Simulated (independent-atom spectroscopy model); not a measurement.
# Na₂H₂Pd: microprobe k-ratios

Material: Na₂H₂Pd, density 3.666 g/cm³ (from a DFT-relaxed cell). Simulated microprobe data: single-scattering Monte Carlo (8000 tracks, Dirac elastic cross sections, Joy-Luo stopping), k-ratios against notional pure-element standards, absorption on the way out, no fluorescence or Coster-Kronig feeding. H to Be give no line.

Input settings:

```yaml
task: "epma"
elements: ["Na", "H", "Pd"]
counts: [2, 2, 1]
density: 3.666   # g/cm^3
beam_energy: 20.0   # keV
take_off_angle: 52.5   # deg
```

Beam 20 keV at normal incidence, take-off angle 52.5°.

```tsv
line	mass share (%)	k-ratio	k / mass fraction	escaping fraction	mean depth (nm)
Na Kα	29.8	0.129	0.43	0.31	800
Pd Lα	68.9	0.624	0.91	0.84	730
```

Run: 0.80 s of CPU time on 1 thread of Intel(R) Xeon(R) Processor @ 2.60GHz (shared host), peak memory 0.87 GiB. The time includes the standards where they had not yet been cached.
